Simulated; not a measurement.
# Is this SiB2 stable against decomposition?

Level of theory: DFT PBE, scalar-relativistic, plane waves, PAW. All cells share a 420 eV cutoff and Γ-centred k meshes spaced at most about 0.3 Å⁻¹ (about 0.25 or finer for metals, 2π included). No spin polarisation.

Energies over the elements count from the elements' standard structures at the same level, with no fitted energy shifts.

All energies are static (0 K, no zero-point motion).

The competitors are the elements and 2 reference phases of this chemical system (from databases or known types: SiB3, SiB6), relaxed at the same level; other known phases may be missing.

The candidate was reached from: 3-, 4-connected net, elements by coordination.

```cif
data_structure
_symmetry_space_group_name_H-M 'I-4m2'
_symmetry_Int_Tables_number 119
_cell_length_a 3.5193
_cell_length_b 3.5193
_cell_length_c 7.0923
_cell_angle_alpha 90.000
_cell_angle_beta 90.000
_cell_angle_gamma 90.000
_cell_volume 87.84
loop_
_atom_site_label
_atom_site_type_symbol
_atom_site_symmetry_multiplicity
_atom_site_Wyckoff_symbol
_atom_site_fract_x
_atom_site_fract_y
_atom_site_fract_z
_atom_site_occupancy
Si1 Si 2 c 0.00000 0.50000 0.25000 1
B1 B 4 e 0.00000 0.00000 0.38825 1
```

Problem. Into what would it decompose?

Solution. Its formation energy is 0.660 eV/atom. The lowest competing mixture at this composition is this:

```csv
phase,space group,source,share of atoms,ΔE_f (eV/atom)
Si,-,element,0.1111,-0.0007
SiB3,Imma (No. 74),Materials Project,0.8889,-0.040
```

The lowest database cell of Si (-0.0007) lies slightly below the reference, hence the non-zero entry.

The mixture lies at -0.036 eV/atom, and the candidate lies 0.70 eV/atom above it. The candidate matches no cell in the subsets of the Crystallography Open Database and the Materials Project at hand. The margin is far too high for a likely synthesis. It holds B–B pairs (shortest 1.59 Å).
